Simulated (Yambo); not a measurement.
**Convergence of the G0W0 gap of CdI2 monolayer**

G0W0@PBEsol for a free-standing CdI$_{2}$ monolayer (symmetry P-3m1, slab cell 16.4 Å high) in Yambo. Reference settings: 6×6×1 Γ-centred k mesh, bands 5 to 126 and a 6 Ry block in the screening, 126 bands in G with the Bruneval-Gonze terminator, plasmon pole fitted at 27.2 eV, slab-truncated Coulomb interaction, stochastic integration of W near q = 0. The PBEsol gap Γ → M on this mesh is 2.46 eV; G0W0 gaps are taken between the same points.

| change from the reference | G0W0 gap Γ → M (eV) | shift of the valence edge (eV) | rough Yambo cost |
|---|---|---|---|
| reference settings | 4.53 | -1.00 | 1 |
| 82 bands in W, 82 bands in G | 4.60 | -0.89 | within a factor of two |
| 49 bands in G | 4.54 | -0.86 | – |
| 82 bands in G | 4.54 | -0.96 | – |
| 60 bands in W | 4.62 | -0.86 | within a factor of two |
| no stochastic integration of W | 5.28 | -1.38 | – |
| 5 Ry block | 4.51 | -0.96 | within a factor of two |
| pole fitted at 40 eV | 4.54 | -1.03 | – |
| 49 bands in G, no terminator | 4.48 | -0.37 | – |
| 82 bands in G, no terminator | 4.52 | -0.68 | – |

The reference isn't shown to be the converged limit. Costs are rough (shared machines), scaled to the same edge states, and given only for runs that recompute the screening. Without the stochastic integration, the mesh misses the sharp change of W near q = 0 in a layer: the 0.74 eV of that row are a sampling artefact.

Spin-orbit coupling is left out, which matters for elements this heavy: edges can move by tenths of an eV.

Geometry relaxed with PBEsol; primitive cell a = 4.221 Å, b = 4.221 Å, c = 16.400 Å, α = 90.00°, β = 90.00°, γ = 120.00°.

This is a model layer cut from the bulk structure; whether it is stable on its own was not checked.

A shift is the quasiparticle energy of the state minus its PBEsol energy.
